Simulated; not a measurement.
# YSi2Rh3: what symmetry allows forces and stress to be

```
Y Si Rh
1.0
     5.74017    0.00000    0.00000
    -2.87009    4.98635    0.00000
     0.00000    0.00000    3.73214
Y Si Rh
1 2 3
Direct
  0.00000 0.00000 0.00000
  0.65193 0.30386 0.00000
  0.34807 0.69614 0.00000
  0.00000 0.50000 0.56079
  0.50000 0.50000 0.43921
  0.50000 0.00000 0.50000
```

Computed with DFT PBEsol, scalar-relativistic, plane waves, PAW.

Plane waves to 420 eV, a k mesh through Γ of 6×6×8 on the computed 6-atom cell and Gaussian smearing (0.10 eV); no spin polarisation.

This distorted cell has space group C222, with 4 operations.

Task: Without a calculation: in which directions can each atom feel a force?

Result: A force must be left unchanged by every operation that keeps its atom in place, so it lies in the space that those operations leave fixed. Atoms that the group maps onto each other feel forces of one size.
```tsv
atom	site symmetry	operations at the site	equivalent to atom	allowed force (Cartesian)
Y1	222	4	1	none
Si2	.2.	2	2	along (0.00, 1.00, 0.00)
Si3	.2.	2	2	along (0.00, 1.00, 0.00)
Rh4	..2	2	4	along (0.00, 0.00, 1.00)
Rh5	..2	2	4	along (0.00, 0.00, 1.00)
Rh6	222	4	6	none
```

That leaves 2 independent force components of 18. A relaxation in this cell that keeps the symmetry moves the atoms in these directions alone.

Task: And the stress tensor?

Result: It must be invariant under the point group, which leaves 3 independent components: yz, xz, xy vanish.

Task: Do the computed values obey this?

Result: Yes. Forces (eV/Å):
```
Y1   0.000  0.000  0.000
Si2  0.000  1.085  0.000
Si3  0.000 -1.085  0.000
Rh4  0.000  0.000 -0.590
Rh5  0.000  0.000  0.590
Rh6  0.000  0.000  0.000
```

Stress (GPa, compression positive, xx yy zz yz xz xy): -16.26 -18.08 -12.40 0.00 0.00 0.00. The program imposes the same operations on density, forces and stress, so this confirms the analysis and is no independent test of the calculation.

The PBEsol single point behind this (6 atoms in its input) needed 45 s (wall time) on one thread (processor not recorded). The program was a development build.
